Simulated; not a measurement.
## From a trial cell to the properties of AcSi2 in the MoSi2-type structure

Method: PBE, scalar-relativistic; no spin polarisation; PAW, 600 eV, 14×14×14 k-mesh, Gaussian smearing of 0.05 eV. The datasets are the program's generated set soft_2.

The start was a prototype's sites filled with these elements, not a measured cell.

The first cell:

```xyz
3
Lattice="-2.0048 2.0048 4.9069 2.0048 -2.0048 4.9069 2.0048 2.0048 -4.9069" Properties=species:S:1:pos:R:3 pbc="T T T"
Ac    0.0000    0.0000    0.0000
Si    0.0000    0.0000    3.2906
Si    0.0000    0.0000    6.5232
```

The first steps of the search for zero pressure:

```tsv
run	level	k-mesh	kind	V (Å³/atom)	P (GPa)	gap on the mesh (eV)
1	PBE	6×6×6	fixed cell	26.30	-1.6	metal
```

Question: At which volume does PBE reach zero pressure?

Answer: 22.99 Å³/atom, about 12.6 % under the start.

The steps that followed:

```tsv
run	level	k-mesh	kind	V (Å³/atom)	P (GPa)	E − E(final) (meV/atom)	gap on the mesh (eV)
2	PBE	6×6×6	shape and atoms relaxed, volume fixed	26.30	-6.8	–	metal
3	PBE	6×6×6	shape and atoms relaxed, volume fixed	25.11	-5.2	–	metal
4	PBE	6×6×6	shape and atoms relaxed, volume fixed	23.85	-2.4	–	metal
5	PBE	6×6×6	shape and atoms relaxed, volume fixed	23.00	-0.1	–	metal
6	PBE	14×14×14	shape and atoms relaxed, volume fixed	23.00	0.0	0.0	metal
7	PBE	14×14×14	shape and atoms relaxed, volume fixed	22.91	0.2	0.0	metal
8	PBE	14×14×14	shape and atoms relaxed, volume fixed	22.99	0.0	0.0	metal
```

The final structure (symmetry read at 0.01 Å). It takes space group I4/mmm (No. 139, tetragonal). The conventional cell has a = 3.540 Å, b = 3.540 Å, c = 11.010 Å, α = 90.00°, β = 90.00°, γ = 90.00°. Ac (site symmetry 4/mmm) has 10 Si at 3.17 to 3.42 Å and 4 Ac at 3.54 Å as nearest neighbours. Around Si (site symmetry 4mm) lie 4 Si at 2.64 Å. (Shells end 15 % past the nearest neighbour.)

At the final geometry the gap, band path included, is zero (metallic). The equation of state gives B0 = 67 GPa and B0′ = 4.5. Against the elements' standard states, run alike and uncorrected, the formation energy is -0.17 eV/atom. The runs in the table took roughly 14 core-minutes.

**Why it comes out so.**

With 29 valence electrons in the calculation's cell and no magnetic order, the bands, two electrons each, can't all be full or empty: band theory demands a metal.

For elements this heavy, spin–orbit coupling would shift levels and gaps; it isn't included here. Spin polarisation wasn't tried.
